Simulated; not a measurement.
## A decomposition energy, worked out: Zn3S2O

The calculation used DFT PBE, scalar-relativistic, plane waves, PAW. All cells share a 420 eV cutoff and Γ-centred k meshes spaced at most about 0.3 Å⁻¹ (about 0.25 or finer for metals, 2π included). No spin polarisation.

Energies over the elements count from the elements' standard structures at the same level (O₂ as a molecule), with no fitted energy shifts.

Temperature and zero-point effects are left out. The reference form of S is held partly by dispersion forces, which this level lacks.

A trial structure of Zn3S2O (reached from: S and O ordered on rock salt sites; relaxed: space group P-3m1 (No. 164), a = 3.452 Å, c = 8.329 Å) has a formation energy of -0.644 eV/atom. At its composition the lowest mixture among the elements and 12 reference phases computed alike (others may be missing) consists of these:

```json
{"phase": "ZnO (P6_3mc)", "source": "Materials Project", "ΔE_f (eV/atom)": "-1.424"}
{"phase": "ZnS (F-43m)", "source": "COD", "ΔE_f (eV/atom)": "-0.822"}
```

**Question.** Write the balanced decomposition and find its energy per atom, per formula unit and per mole of formula units.

**Answer.** Balancing Zn, S and O gives Zn3S2O → ZnO + 2 ZnS. The left side holds 6 atoms, and the products take 2/6 (ZnO) and 4/6 (ZnS) of them. The mixture therefore lies at 2/6 × (-1.424) + 4/6 × (-0.822) = -1.023 eV/atom. The reaction energy is -1.023 − (-0.644) = -0.379 eV/atom. Times 6 atoms that is -2.274 eV per Zn3S2O, and times 96.485 it is -219 kJ per mole of Zn3S2O. Decomposition is downhill, so the trial structure is unstable against this mixture.
